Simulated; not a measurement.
## How far is this Cs₃As from the hull?

Level of theory: DFT PBE, scalar-relativistic, plane waves, PAW. Settings: cutoff 420 eV, Γ-centred meshes spaced at most about 0.3 Å⁻¹, and about 0.25 Å⁻¹ or finer for metals (2π included), Gaussian smearing. No spin polarisation.

Formation energies are uncorrected and refer to the elements' standard structures at the same level.

All energies are static (0 K, no zero-point motion). The reference form of As is held partly by dispersion forces, which this level lacks.

The competitors are the elements and 5 reference phases of this chemical system (from databases or known types: Cs2As3, Cs3As, Cs3As11, Cs3As7, CsAs), relaxed at the same level; other known phases may be missing.

The candidate was reached from: random cell.

```
CELL_PARAMETERS angstrom
-3.78462 3.78462 3.78462
3.78462 -3.78462 3.78462
3.78462 3.78462 -3.78462
ATOMIC_POSITIONS crystal
Cs 0.00000 0.50000 0.50000
Cs 0.50000 0.00000 0.50000
Cs 0.50000 0.50000 0.00000
As 0.00000 0.00000 0.00000
```

Task: Is it stable, and against what?

Result: Not the lowest form: another structure of the same formula lies lower. Its formation energy is 0.006 eV/atom. The lowest competing phase at this composition is this:

```tsv
phase	space group	source	share of atoms	ΔE_f (eV/atom)
Cs3As	P6_3cm (No. 185)	Materials Project	1.0000	-0.265
```

The candidate lies 0.27 eV/atom above this phase. The candidate matches no cell in the subsets of the Crystallography Open Database and the Materials Project at hand. A phase this far over the hull is unlikely to be made.
